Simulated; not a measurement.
AlPt₃ (space group I4/mcm)

```yaml
crystal:
  lattice:
    - [-2.70838, 2.70838, 3.89428]
    - [2.70838, -2.70838, 3.89428]
    - [2.70838, 2.70838, -3.89428]
  atoms:
    - { symbol: Al, position: [0.75000, 0.25000, 0.50000] }
    - { symbol: Al, position: [0.25000, 0.75000, 0.50000] }
    - { symbol: Pt, position: [0.75000, 0.75000, 0.00000] }
    - { symbol: Pt, position: [0.25000, 0.25000, 0.00000] }
    - { symbol: Pt, position: [0.21426, 0.71426, 0.92852] }
    - { symbol: Pt, position: [0.78574, 0.28574, 0.07148] }
    - { symbol: Pt, position: [0.71426, 0.78574, 0.50000] }
    - { symbol: Pt, position: [0.28574, 0.21426, 0.50000] }
```

The slice is a (001) plane (indices of the conventional cell) through the point (0.750, 0.750, 0.000) (fractional), spanned by u = [101] and v = [011] in vectors of this cell: u (5.42 Å) and v (5.42 Å, at 90° to u). It covers one period; positions are fractions (u, v).

Calculation: LDA (plane waves to 420 eV, PAW, scalar-relativistic). k mesh 12×12×12. Near the nuclei the fields are pseudised (PAW); where an atom keeps semicore shells as valence, they peak there. AlPt3 is run without spin polarisation. AlPt3 was relaxed with its symmetry unable to fall. Spin-orbit coupling is left out, though Pt is heavy. This structure of AlPt3 comes from the Materials Project and wasn't matched to a measured cell, so whether it has been observed is unchecked.

Three fields on this plane, each scaled to ten steps between its own extremes (0 low, 9 high; the total valence density on a logarithmic scale, the potential cut 8 eV below its top; x marks points blanked near nuclei; v = 0 in the bottom row):

Map A
```
|xxxxx042xxxxxxxxx240xxxx|
|xxxx03530xxxxxxx03530xxx|
|xxxx05762xxxxxxx26750xxx|
|xx005887520xxx025788500x|
|003589997632123679998530|
|345789998754345789998754|
|123679998530003589997632|
|xx025788500xxx005887520x|
|xxxx26750xxxxxxx05762xxx|
|xxxx03530xxxxxxx03530xxx|
|xxxxx240xxxxxxxxx042xxxx|
|xxxxx130xxxxxxxxx031xxxx|
|xxxxx240xxxxxxxxx042xxxx|
|xxxx03530xxxxxxx03530xxx|
|xxxx26750xxxxxxx05762xxx|
|xx025788500xxx005887520x|
|123679998530003589997632|
|345789998754345789998754|
|003589997632123679998530|
|xx005887520xxx025788500x|
|xxxx05762xxxxxxx26750xxx|
|xxxx03530xxxxxxx03530xxx|
|xxxxx042xxxxxxxxx240xxxx|
|xxxxx031xxxxxxxxx130xxxx|
```

Map B
```
|xxxxx743xxxxxxxxx347xxxx|
|xxxx96322xxxxxxx22369xxx|
|xxxx74211xxxxxxx11247xxx|
|xx974210112xxx211012479x|
|776421000123332100012467|
|443210001234443210001234|
|332100012467776421000123|
|xx211012479xxx974210112x|
|xxxx11247xxxxxxx74211xxx|
|xxxx22369xxxxxxx96322xxx|
|xxxxx347xxxxxxxxx743xxxx|
|xxxxx347xxxxxxxxx743xxxx|
|xxxxx347xxxxxxxxx743xxxx|
|xxxx22369xxxxxxx96322xxx|
|xxxx11247xxxxxxx74211xxx|
|xx211012479xxx974210112x|
|332100012467776421000123|
|443210001234443210001234|
|776421000123332100012467|
|xx974210112xxx211012479x|
|xxxx74211xxxxxxx11247xxx|
|xxxx96322xxxxxxx22369xxx|
|xxxxx743xxxxxxxxx347xxxx|
|xxxxx743xxxxxxxxx347xxxx|
```

Map C
```
|xxxxx679xxxxxxxxx976xxxx|
|xxxx65677xxxxxxx77656xxx|
|xxxx44445xxxxxxx54444xxx|
|xx643212357xxx753212346x|
|665421002479997420012456|
|776410001467776410001467|
|997420012456665421002479|
|xx753212346xxx643212357x|
|xxxx54444xxxxxxx44445xxx|
|xxxx77656xxxxxxx65677xxx|
|xxxxx976xxxxxxxxx679xxxx|
|xxxxx976xxxxxxxxx679xxxx|
|xxxxx976xxxxxxxxx679xxxx|
|xxxx77656xxxxxxx65677xxx|
|xxxx54444xxxxxxx44445xxx|
|xx753212346xxx643212357x|
|997420012456665421002479|
|776410001467776410001467|
|665421002479997420012456|
|xx643212357xxx753212346x|
|xxxx44445xxxxxxx54444xxx|
|xxxx65677xxxxxxx77656xxx|
|xxxxx679xxxxxxxxx976xxxx|
|xxxxx679xxxxxxxxx976xxxx|
```

Task: Assign the maps to these fields: electron localisation function (ELF); valence electron density; electrostatic potential energy of an electron, from the cell's mean.

Result: A is the electrostatic potential energy of an electron, from the cell's mean; B is the valence electron density; C is the electron localisation function (ELF).
